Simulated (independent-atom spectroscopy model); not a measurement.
Simulated ion backscattering from a thin film (Rutherford cross sections with L'Ecuyer screening, mean atomic weights, no energy loss or resonances); ideal resolution, and atoms about as light as the ion give no peak. Conditions: 2 MeV ⁴He ions, scattering angle 170°.

Problem. Which composition gives this spectrum?

```tsv
energy (keV)	relative intensity
1607	21.0
1714	41.5
1825	100.0
```

In this model the signal per atom, relative to the largest, is 0.210 for the peak at 1607, 0.415 for the peak at 1714, 1.00 for the peak at 1825.

A. YbGeRh
B. Yb₂Ge₃Rh₂
C. YbGe₂Rh₂
D. Yb₄Ge₆Rh₇

Solution. A. Assignments: 1607 Ge, 1714 Rh, 1825 Yb. Intensity over signal per atom gives Ge 21.0/0.210 ≈ 100, Rh 41.5/0.415 ≈ 100, Yb 100.0/1.00 ≈ 100, in the ratio 1 : 1 : 1.
